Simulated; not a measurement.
TiPbO3:
```
TiPbO3
1.0
    3.84229     0.00000     0.00000
    0.00000     3.84229     0.00000
    0.00000     0.00000     4.48474
Ti Pb O
1 1 3
Direct
  0.50000   0.50000   0.47498
  0.00000   0.00000   0.02349
  0.50000   0.50000   0.86325
  0.50000   0.00000   0.37214
  0.00000   0.50000   0.37214
```

Relaxed with r²SCAN.

Q: Decompose the optical modes at the zone centre into irreducible representations, and say which are infrared and Raman allowed.

A: Point group 4mm: Γ_opt = 3A1 + B1 + 4E. Infrared: A1, E. Raman: A1, B1, E.

Q: Assign frequencies (DFPT, r²SCAN (plane waves, PAW); without the LO–TO term).

A: E 99, A1 171, E 249, E 277, B1 285, A1 401, E 513, A1 741 cm⁻¹.

Subscripts of B labels follow the axes of the standard setting.

Space group P4mm. Its axis ratio c/a = 1.17 departs by over 6 % from that of the usual cell of this phase: another minimum, or an error of the functional. The r²SCAN relaxation kept the symmetry of its start; phonons on a q-mesh show no instability. The run is not spin-polarised. Spin–orbit coupling is left out wherever it is not named.

Potentials: the later of the program's two PAW sets.
